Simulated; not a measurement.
Here is the system:

B$_{2}$O$_{3}$:
```
CELL_PARAMETERS angstrom
      4.34806     0.00000     0.00000
     -2.17403     3.76553     0.00000
      0.00000     0.00000     8.36914
ATOMIC_POSITIONS crystal
  B  0.76774 0.60150 0.77479
  B  0.39850 0.16623 0.10812
  B  0.83377 0.23226 0.44146
  B  0.60150 0.76774 0.22521
  B  0.16623 0.39850 0.89188
  B  0.23226 0.83377 0.55854
  O  0.14690 0.54905 0.46028
  O  0.45095 0.59785 0.79362
  O  0.40215 0.85310 0.12695
  O  0.54905 0.14690 0.53972
  O  0.59785 0.45095 0.20638
  O  0.85310 0.40215 0.87305
  O  0.00000 0.84080 0.66667
  O  0.15920 0.15920 0.00000
  O  0.84080 0.00000 0.33333
```

This is the PBEsol-relaxed structure. x, y and z are the axes in which the lattice vectors are written.

Problem. All from PBEsol (plane waves, PAW), unless another level is named. Estimate the formation energy from the elements (no fitted shifts).

Solution. -2.39 eV/atom.

Problem. Give the weight of the valence-edge state by species (Voronoi cells).

Solution. O 93 %, B 7 %.

Problem. Give the valence-band maximum.

Solution. off the standard path, at k = (-0.115, 0.448, 0.417).

Problem. Next, the conduction-band minimum?

Solution. on the Γ–A line, 94 % of the way from Γ (2 equivalent valleys).

Space group P3_121. The workflow started from a Materials Project entry (that database holds measured and hypothetical structures alike); the Crystallography Open Database files this formula in space group No. 152, but the cells were not matched. Its standing as an ambient phase is unchecked. Symmetry was held in the PBEsol relaxation; phonons on a q-mesh show no instability. The references are the lowest solids computed at this level, not always the standard phases (solids in place of the gases).

Potentials: the earlier of the program's two PAW sets. The files were generated under PBE; for other functionals the program regenerates the frozen cores, and for LDA and PBEsol the local potential too.
